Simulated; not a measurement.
## From formation energies to a reaction energy: SnPbF4

Level of theory: DFT PBE, scalar-relativistic, plane waves, PAW. Settings: cutoff 420 eV, Γ-centred meshes spaced at most about 0.3 Å⁻¹ (2π included), Gaussian smearing. No spin polarisation.

Energies over the elements count from the elements' standard structures at the same level (F₂ as a molecule), with no fitted energy shifts. The references include grey tin.

These are static total energies at zero pressure. Spin–orbit coupling, which can matter for Pb, is left out.

A trial structure of SnPbF4 (reached from: TaCrB4 type (P6/mmm); relaxed: space group P6/mmm (No. 191), a = 4.074 Å, c = 6.120 Å) has a formation energy of -1.731 eV/atom. At its composition the lowest mixture among the elements and 9 reference phases computed alike (others may be missing) consists of these:

```csv
phase,source,ΔE_f (eV/atom)
PbF2 (Fm-3m),Materials Project,-2.371
SnF2 (P2_12_12_1),Materials Project,-2.265
```

Problem. Write the balanced decomposition and find its energy per atom, per formula unit and per mole of formula units.

Solution. Balancing Sn, Pb and F gives SnPbF4 → PbF2 + SnF2. The left side holds 6 atoms, and the products take 3/6 (PbF2) and 3/6 (SnF2) of them. The mixture therefore lies at 3/6 × (-2.371) + 3/6 × (-2.265) = -2.318 eV/atom. The reaction energy is -2.318 − (-1.731) = -0.587 eV/atom. Times 6 atoms that is -3.522 eV per SnPbF4, and times 96.485 it is -340 kJ per mole of SnPbF4. Decomposition is downhill, so the trial structure is unstable against this mixture.
